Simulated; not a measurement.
**AlIr (Pm-3m), clamped-ion strain scan**

These are results of an electronic-structure code, DFT PBE, scalar-relativistic, plane waves, PAW, not measurements. Settings: plane waves to 420 eV, k-mesh 16×16×16 (Γ-centred), Gaussian smearing 0.15 eV. Spin–orbit coupling is left out, which can shift energies with elements as heavy as these. No spin polarisation. Energies are free energies at this smearing, counted from the undisturbed cell; pressure is positive in compression.

The undisturbed cell (as given, not relaxed at this level; it stands at 5.0 GPa, and it needn't be the usual structure):

```xyz
2
Lattice="2.9946 0.0000 0.0000 0.0000 2.9946 0.0000 0.0000 0.0000 2.9946" Properties=species:S:1:pos:R:3 pbc="T T T"
Al    0.0000    0.0000    0.0000
Ir    1.4973    1.4973    1.4973
```

The cell is strained by ε times the Voigt pattern (0, 0, 0, 0, 0, 1) (xx, yy, zz, yz, xz, xy; engineering shear) with fractional coordinates fixed. The cell is metallic on the mesh throughout.

```
      ε  ΔE (meV/atom) stress summed along the pattern (GPa, tension positive) pressure (GPa)
-0.0400            9.3                                                    -5.46             5.5
-0.0200            2.3                                                    -2.71             5.1
 0.0000            0.0                                                     0.00             5.0
 0.0100            0.6                                                     1.36             5.1
 0.0300            5.2                                                     4.08             5.3
```

Run times: 5 of the runs behind this (PBE single point; inputs of 2 atoms) needed 5.4 to 21 s of wall time each (median 20 s), on one thread (processor not recorded). The program was a development build.
